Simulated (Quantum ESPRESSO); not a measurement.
Ca$_{3}$(PO$_{4}$)$_{2}$, space group R-3m (No. 166):

```
Ca3O8P2
1.0
    2.61368     1.50901     6.20068
   -2.61368     1.50901     6.20068
    0.00000    -3.01802     6.20068
Ca P O
3 2 8
Cartesian
  0.00000   0.00000   0.00000
  0.00000   0.00000   3.77839
  0.00000   0.00000  14.82365
  0.00000   0.00000   7.53420
  0.00000   0.00000  11.06784
  0.00000   1.44942  10.54884
  0.00000  -1.44942   8.05320
 -1.25524  -0.72471  10.54884
  1.25524   0.72471   8.05320
  1.25524  -0.72471  10.54884
 -1.25524   0.72471   8.05320
  0.00000   0.00000   6.01659
  0.00000   0.00000  12.58545
```
Geometry: a computed entry of the Materials Project; it was not checked against measured cells. It is Ca3(PO4)2 in R-3m; whether this form has been observed was not checked. Stability against distortions was not tested. Forces on the atoms reach 1.00 eV/Å at this level.

```
site  Wyckoff letter  site symmetry
----  --------------  -------------
Ca1                a            -3m
Ca2                c             3m
P                  c             3m
O1                 h              m
O2                 c             3m
```

Cores are frozen. Against all-electron runs on small test molecules, this scheme's |Vzz| missed by −2 to +6 % on O. Ca, P had no test against all-electron runs.

**Question.** Where does symmetry force the field gradient to vanish or to be axial, and what does PBE PAW (JTH datasets; density from pw.x of a modified build of Quantum ESPRESSO, gradients reconstructed from it by a script) give?

**Answer.** 
```
site                                by symmetry  Vzz (a.u.)   η_Q
----  -----------------------------------------  ----------  ----
Ca1   axial, η = 0 (an axis of order 3 or more)      -0.507  0.00
Ca2   axial, η = 0 (an axis of order 3 or more)      -0.413  0.00
P     axial, η = 0 (an axis of order 3 or more)      -0.097  0.00
O1                                    η is free       0.766  0.33
O2    axial, η = 0 (an axis of order 3 or more)       0.796  0.00
```
